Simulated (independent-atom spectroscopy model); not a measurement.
Sr₄Nb₃PO₁₄: X-ray fluorescence

Material: Sr₄Nb₃PO₁₄, density 4.74 g/cm³ (from a DFT-relaxed cell). Simulated primary fluorescence of a thick homogeneous sample (Sherman equation, xraylib cascade cross sections); no secondary enhancement or detector response. Only a fixed set of main lines is modelled (Kα, Kβ; from Sc Lℓ, Lη, Lα, Lβ1-4,6,15, Lγ1-3; from Gd Mα and Mβ, which are rough), and Siegbahn partners within 80 eV are merged at their weighted mean. Lines under 1 keV or 0.3 % are left out.

Conditions: 20.216 keV photons, incidence 30°, take-off 60° from the surface.

```csv
energy (keV),assignment,relative intensity,depth (μm)
1.806,"Sr Lα1,2",0.36,1.8
14.142,"Sr Kα1,2",100.0,17
15.832,"Sr Kβ1,3",16.7,18
16.085,Sr Kβ2,2.2,18
16.521,Nb Kα2,27.8,14
16.615,Nb Kα1,53.4,14
18.617,"Nb Kβ1,3",14.9,15
18.952,Nb Kβ2,2.2,15
```

The depth is the 1/e sampling depth of each line in this geometry.

**Question.** How do the shares of the listed intensity compare with the atomic fractions?

**Answer.** Sr: 54.8 % of the intensity, 18.2 % of the atoms; Nb: 45.2 % of the intensity, 13.6 % of the atoms. Excitation, fluorescence yield and absorption in the matrix differ from line to line. No peak is listed for P, O (not excited, outside the range or under the cut).
